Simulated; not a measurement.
**Settings compared: MnSnF$_{6}$**

Run with:

```bash
dft run input.yaml --threads 1 --pin off --max-ram 2560MiB --backend cpu --events-out ev --progress --plain --runs-dir out
```

input.yaml:

```yaml
crystal:
  lattice:
    - [5.080678, -0.030001, -0.083487]
    - [-2.56632, 4.432806, 0.010512]
    - [-0.057667, -2.977592, 4.585039]
  atoms:
    - { symbol: F, position: [0.346403, 0.165503, 0.235736] }
    - { symbol: F, position: [0.979987, 0.382796, 0.258764] }
    - { symbol: F, position: [0.824521, 0.816932, 0.261508] }
    - { symbol: F, position: [0.597829, 0.779313, 0.742736] }
    - { symbol: F, position: [0.966975, 0.544458, 0.777641] }
    - { symbol: F, position: [0.177106, 0.142978, 0.706422] }
    - { symbol: Mn, position: [0.510862, 0.068768, 0.543599], spin: -4.2 }
    - { symbol: Sn, position: [0.94136, 0.984965, 0.969339] }
kpoints:
  mp_grid: { grid: [4, 5, 4], shift: [0.0, 0.5, 0.5] }
magnetization:
  spin_polarized: true
scf:
  occupations: { method: fermi_dirac }
hamiltonian:
  pseudopotentials: { kind: paw }
  xc: r2scan
  hubbard: { projectors: atomic, sites: [{ species: Mn, l: d, u_eff: 3.34 }] }
basis:
  ecutwfc: 500
output:
  forces: true
  stress: true
  eigenvalues: true
```

Origin of the cell: a cell with some sites substituted, so it need not be a known compound.

The smearing width isn't typed, so it takes its default of 0.1 eV.

Output of this run (shortened):

```
Pseudopotentials: kind: paw
Pseudopotential: F, paw, valence charge 7, recommended cutoff 500 eV (meta_gga), F.paw
Pseudopotential: Mn, paw, valence charge 15, recommended cutoff 500 eV (meta_gga), Mn.paw
Pseudopotential: Sn, paw, valence charge 14, recommended cutoff 500 eV (meta_gga), Sn.paw
Functional definition: r2SCAN
  exchange = r2scan_x(k0 = k0, k1 = k1, a1 = a1)
  correlation = r2scan_c
Crystal: 8 atoms, lattice volume = 102.409 Å³
Basis set: ecut = 500 eV, 2593 PW (Γ), exchange–correlation on 160×160×160 points (64 copies of the dense FFT grid, shifted against one another)
Bands: 46, of which v1, the nominal top of the filled ones, is band 36 counted from 1 (35 counted from 0)
Symmetry: 1 space group operations
[… 13 lines left out …]
Initial density: superposition of atomic densities (chi_scale 0.1, normalization cell, long waves kept (reshape's long-wave potential 0.10 eV rms))
Starting moments: Σ|m| = 4.2 μB on 1 of 8 sites
Functional: x = r2scan, c = r2scan; τ floored in thin density (d = 2e-4 eV/Å³)
SCF iter   1: F=—  HF=-14822.292291 eV  Δρ=4.20e-1  dr2=3.97e2  dr2_τ=1.72e0  dr2_m=2.01e1  M=-0.219 μB ∫|m|=0.428 μB  defer=13
SCF iter   2: F=—  HF=-14800.885352 eV  Δρ=1.20e-1  dr2=1.57e1  dr2_τ=1.47e0  dr2_m=3.67e0  M=-5.000 μB ∫|m|=5.000 μB  defer=237  κ⁻¹=1.0e0(r=1)
SCF iter   3: F=—  HF=-14797.245993 eV  Δρ=4.89e-2  dr2=5.97e0  dr2_τ=1.25e-1  dr2_m=2.52e-2  M=-5.000 μB ∫|m|=5.005 μB  defer=236  κ⁻¹=2.7e-3(r=2)
SCF iter   4: F=—  HF=-14798.605956 eV  Δρ=1.76e-2  dr2=4.77e-1  dr2_τ=2.95e-2  dr2_m=5.63e-2  M=-5.000 μB ∫|m|=5.009 μB  defer=343
SCF iter   5: F=—  HF=-14799.446310 eV  Δρ=9.66e-3  dr2=2.70e-1  dr2_τ=4.33e-3  dr2_m=7.33e-5  M=-5.000 μB ∫|m|=5.010 μB  defer=341  κ⁻¹=1.0e0(r=1)
[… 6 lines left out …]
SCF iter  12: F=—  HF=-14800.679735 eV  Δρ=3.85e-5  dr2=5.94e-6  dr2_τ=9.45e-8  dr2_m=5.38e-8  M=-5.000 μB ∫|m|=5.010 μB  defer=320  κ⁻¹=5.1e-6(r=8)
SCF iter  13: F=—  HF=-14800.679737 eV  Δρ=1.89e-5  dr2=5.95e-7  dr2_τ=1.39e-8  dr2_m=4.66e-8  M=-5.000 μB ∫|m|=5.010 μB  defer=320  κ⁻¹=2.8e-6(r=8)
SCF iter  14: F=—  HF=-14800.679738 eV  Δρ=1.20e-5  dr2=2.78e-7  dr2_τ=7.10e-9  dr2_m=3.10e-9  M=-5.000 μB ∫|m|=5.010 μB  defer=320  κ⁻¹=1.4e-6(r=8)
SCF iter  15: F=—  HF=-14800.679738 eV  Δρ=6.64e-6  dr2=8.64e-8  dr2_τ=2.15e-9  dr2_m=1.67e-9  M=-5.000 μB ∫|m|=5.010 μB  κ⁻¹=1.2e-5(r=8)
SCF iter  16: F=-14800.679738 eV  HF=-14800.679738 eV  Δρ=1.94e-6  dr2=9.87e-9  dr2_τ=2.96e-10  dr2_m=3.26e-10  M=-5.000 μB ∫|m|=5.010 μB
SCF 1 converged in 16 iterations: F = -14800.679738 eV  dr2 = 9.87e-9
this state was not tested for a lower state beside it, because the mixer in use, unlike msr1, does not test its closes by its own steps (another_mixer; see scf.mixing.algorithm and scf.lower_state_search)
SCF converged after 16 iterations
Magnetization: -5.0000 μB (33.0000 up, 38.0000 down)
Absolute magnetization: 5.0105 μB (∫|ρ↑−ρ↓|, with the PAW one-centre terms)
Spin contamination: 0.0056 ħ² per cell (⟨S²⟩ above its minimum at these occupations)
Per-site moments (μB) at R_I (Å): [(-0.011838, 0.815551), (-0.003030, 0.747354), (-0.001483, 0.869629), (-0.007063, 0.655774), (-0.023528, 0.846312), (-0.019966, 0.846910), (-4.229169, 0.846312), (-0.000405, 0.655774)]
Free energy (F): -14800.679738 eV
Harris-Foulkes:  -14800.679738 eV  (|F-HF|=1.22e-9)
Internal energy: -14800.679738 eV  (E = F + TS)
E sigma→0 (E₀):  -14800.679738 eV
Fermi energy:    5.967589 eV
--- Per-component energies (eV) ---
  E_band       = -770.424900
  E_kinetic    = 1742.195071
  E_local      = -7064.796301  (includes V_loc(G=0)·N_el)
  E_nonlocal   = 669.744498
  E_hartree    = 2955.819218
  E_xc         = -951.587158
  E_vxc        = -951.573246  (∫ρ·V_xc dr)
  E_hubbard    = 0.435527  (on-site DFT+U / exact-exchange correction)
  E_vhub       = -7.893322  (the Hubbard potential's part of the band-sum identity)
  E_paw        = -6716.311039  (= ΣΔE_a)
  E_vpaw       = -1137.801383  (= ΣTr[D̂ρ^β])
  E_aug_tail   = 0.006307  (compensation charges beyond the density's cutoff)
  E_vtau       = 68.051815  (kinetic-family band-sum trace: ∫τ·v_τ [+ j·A + Jᵃ·Aᵃ] dr)
  E_ewald      = -5436.449787
[… 9 lines left out …]
  atom   5  F     -0.911117    -0.097288    -0.258320
  atom   6  F      0.637133    -0.854292     2.008323
  atom   7  Mn    -0.032681    -0.111867    -1.375123
  atom   8  Sn    17.443865    -0.411407    10.976983
  max |Σ_I F_I| component: 2.34e-5 eV/Å
--- Stress (GPa, compression-positive) ---
       28.406504       3.889115      21.508676
        3.889108       1.859853      13.539932
       21.508665      13.539931      26.539147
  P = ⅓ Tr σ = 18.9352 GPa (189.352 kbar)
Occupation matrices written to <dir>
```

The same input was run again with these changes:

1. `scf.lower_state_search` default → "off"
2. `scf.algorithm` default → density_mixing; `basis.ecutwfc` 500 → "200 eV"; `hamiltonian.hubbard` { projectors: atomic, sites: [{ species: Mn, l: d, u_eff: 3.34 }] } → { sites: [{ species: Mn, l: d, u_eff: 1.0 }], double_counting: fll }
3. `kpoints.mp_grid.grid` [4, 5, 4] → [6, 8, 6]; `scf.algorithm` default → density_mixing
4. `hamiltonian.hubbard` { projectors: atomic, sites: [{ species: Mn, l: d, u_eff: 3.34 }] } → { sites: [{ species: Mn, l: f, u_eff: 30.0 }] }; `scf.max_iter` default → 60

```
 run            end  SCF iterations  P (GPa)  max force component (eV/Å)  moment (μB)  ΔE(σ→0) (meV/atom)
base      converged              16    18.94                      17.444         5.00                   0
   1      converged              16    18.94                      17.444         5.00                0.00
   2      converged              14    22.29                      15.014         5.00                   –
   3      converged              15    18.93                      17.444         5.00                0.00
   4  input refused               0        –                           –            –                   –
```

Energies are compared only where functional, datasets, charge and starting cell are the same.

Not properties of the system: run 2 (too coarse or loose: `basis.ecutwfc` = "200 eV").

Caveats of the base run: one start, so the magnetic state may not be the lowest; the given cell is far from equilibrium, with atoms too close or a volume far off.

Run 2: the cutoff lies below the datasets' advice.

The base run ran for 87 s on 1 thread of Intel(R) Xeon(R) 6975P-C (Granite Rapids), with other jobs on the host, peak memory 0.99 GiB, from the program's own first density.
